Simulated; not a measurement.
Bi2Pd:
```
Bi2Pd
1.0
    0.00166     5.60514     0.00000
    4.21557     0.00000     0.00000
   -2.10232    -1.42262    -6.14010
Bi Pd
4 2
Direct
  0.68527   0.84328   0.68659
  0.31473   0.15672   0.31341
  0.20768   0.42669   0.85407
  0.79232   0.57331   0.14593
  0.16894   0.77615   0.55260
  0.83106   0.22385   0.44740
```

Relaxed with LDA. Special points in fractions of this cell's reciprocal vectors: Γ (0.000, 0.000, 0.000); X (0.500, 0.000, 0.000); Y (0.000, 0.500, 0.000); Z (0.000, 0.000, 0.500); R2 (-0.500, -0.500, 0.500); T2 (0.000, -0.500, 0.500); U2 (-0.500, 0.000, 0.500); V2 (0.500, -0.500, 0.000).

Question: List the band energies nearest the Fermi level at these points for LDA in a plane-wave PAW code.

Answer: In eV from the Fermi level; about four levels below and three above (degenerate sets whole), none deeper than 8.9 eV; points with the same levels are listed once.

```csv
k,below,above
Γ,-2.32 -1.97 -1.33 -0.19,0.25 0.25 2.48
X,-2.33 -2.19 -0.74 -0.13,0.09 0.80 0.87
Y,-1.91 -1.70 -1.30 -0.91,0.67 1.32 1.46
Z,-1.80 -0.97 -0.85 -0.09,0.40 1.61 1.88
R2,-2.30 -1.61 -1.07 -0.58,0.11 1.38 2.40
U2,-2.04 -1.42 -1.17 -0.99,0.24 0.61 1.81
V2,-2.30 -1.61 -1.07 -0.59,0.10 1.37 2.41
```

Space group C2/m. The first step of the workflow began from a Materials Project structure, measured or hypothetical; the Crystallography Open Database files this formula in space group No. 12, but the cells were not matched. Whether it is the stable phase at ambient conditions was not checked. Symmetry was held in the LDA relaxation; its stability against distortions is not shown here. No spin polarisation was allowed. Point labels and valley counts follow the cell and symmetry of the run, lower than the named group. Spin–orbit coupling is left out wherever it is not named.

Potentials: the later of the program's two PAW sets.
